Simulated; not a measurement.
Data:

VO2:
```
VO2
1.0
    4.58428     0.00000     0.00000
    0.00000     4.58428     0.00000
    0.00000     0.00000     2.83851
V O
2 4
Cartesian
  0.00000   0.00000   0.00000
  2.29214   2.29214   1.41926
  1.37541   1.37541   0.00000
  3.20887   3.20887   0.00000
  0.91673   3.66755   1.41926
  3.66755   0.91673   1.41926
```
The run is spin-polarised.

This is the PBE-relaxed structure.

Problem. All from PBE (plane waves, PAW), unless another level is named. Predict the magnetic order.

Solution. ferromagnetic.

Space group P4_2/mnm (rutile). This is a known high-temperature phase of the composition, computed here at zero pressure and temperature. The cell was relaxed with PBE under the symmetry of its start; its stability against distortions is not shown here. Spin order of the final state: ferromagnetic, chosen from 5 collinear starts compared on coarse meshes (ties went to the first, and starts can fall back to one state), not a proven ground state. No Hubbard U is applied.

Potentials: the earlier of the program's two PAW sets.
